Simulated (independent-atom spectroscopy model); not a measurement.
Calculated: angle-resolved photoelectron peak ratio of a uniform film on a substrate, with effective attenuation lengths from TPP-2M inelastic mean free paths (nominal band gaps) corrected for elastic scattering by the single-scattering albedo, Dirac-Hartree-Slater cross sections, magic-angle geometry in the dipole approximation. Angles are from the surface normal. Film LiNbO₃ (4.35 g/cm³) on Si (2.33 g/cm³), photon energy 9251.7 eV, peaks Nb 2p3/2 (film) and Si 1s (substrate).

Attenuation lengths: 9.42 nm for the film peak in the film, 10.1 nm for the substrate peak in the film and 12.1 nm in the substrate.

Q: The model is R = R∞·[1 − exp(−d/(L_f cos θ))]/exp(−d/(L_s cos θ)), with L_f and L_s the lengths of the film and substrate peaks in the film, and R∞ = 0.7459 the ratio of the two bulk signals. How thick is the film?

```
emission angle (°)  film/substrate ratio
                 0                0.0830
                10                0.0843
                20                0.0886
                30                0.0965
                40                 0.110
                45                 0.120
                50                 0.133
                55                 0.150
```

A: d = 1.0 nm. At normal emission 1 − exp(−d/L_f) = 0.101 and exp(−d/L_s) = 0.905, which gives R ≈ 0.0830.
